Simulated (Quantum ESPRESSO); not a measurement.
Field gradients of SiO2 from PBE PAW (JTH datasets; density from pw.x of a modified build of Quantum ESPRESSO, gradients reconstructed from it by a script). The input of pw.x:

```
&CONTROL
  calculation = 'scf'
  prefix = 'x'
  pseudo_dir = './pseudo'
  outdir = './out'
  tprnfor = .true.
/
&SYSTEM
  ibrav = 0
  nat = 12
  ntyp = 2
  ecutwfc = 45
  ecutrho = 180
  occupations = 'fixed'
  nbnd = 36
/
&ELECTRONS
  conv_thr = 1e-11
/
ATOMIC_SPECIES
Si 28.085 Si.GGA_PBE-JTH.UPF
O 15.999 O.GGA_PBE-JTH.UPF
CELL_PARAMETERS angstrom
   -4.472040000000     4.472040000000     2.611770000000
    4.472040000000    -4.472040000000     2.611770000000
    4.472040000000     4.472040000000    -2.611770000000
ATOMIC_POSITIONS crystal
Si     0.176890000000     0.176890000000     0.353780000000
Si     0.823110000000     0.823110000000     0.646220000000
Si     0.176890000000     0.823110000000    -0.000000000000
Si     0.823110000000     0.176890000000     0.000000000000
O      0.500000000000     0.500000000000     0.500000000000
O      0.500000000000    -0.000000000000     0.000000000000
O      0.000000000000     0.000000000000     0.500000000000
O      0.000000000000     0.500000000000     0.000000000000
O     -0.000000000000     0.208550000000     0.208550000000
O     -0.000000000000     0.791450000000     0.791450000000
O      0.208550000000     0.000000000000     0.208550000000
O      0.791450000000     0.000000000000     0.791450000000
K_POINTS automatic
5 5 5 0 0 0
```
Geometry: a computed entry of the Materials Project; it was not checked against measured cells. It is SiO2 in I4/mmm; whether this form has been observed was not checked. Stability against distortions was not tested. Forces on the atoms reach 0.13 eV/Å at this level.

Vzz is the sum of three terms, each taken along its main axis: the smooth valence density, the ions (nucleus and frozen core) with the augmentation charges of all other spheres, and the all-electron minus smooth density in the atom's own sphere. The split hangs on the datasets.  Cores are frozen. Against all-electron runs on small test molecules, this scheme's |Vzz| missed by −6 % on Si, −2 to +6 % on O.

```
site                      smooth valence density  ions and other spheres  own sphere  Vzz (a.u.)
------------------------  ----------------------  ----------------------  ----------  ----------
Si (atoms 1, 2, 3, 4)                      0.063                  -0.056           …           …
O1 (atoms 5, 6, 7, 8)                     -0.562                   0.836           …           …
O2 (atoms 9, 10, 11, 12)                  -0.506                   0.767           …           …
```

Task: Complete the blanks.

Result: 
- Si (atoms 1, 2, 3, 4), own sphere: 0.040
- Si (atoms 1, 2, 3, 4), Vzz (a.u.): 0.047
- O1 (atoms 5, 6, 7, 8), own sphere: 0.752
- O1 (atoms 5, 6, 7, 8), Vzz (a.u.): 1.026
- O2 (atoms 9, 10, 11, 12), own sphere: 0.724
- O2 (atoms 9, 10, 11, 12), Vzz (a.u.): 0.985
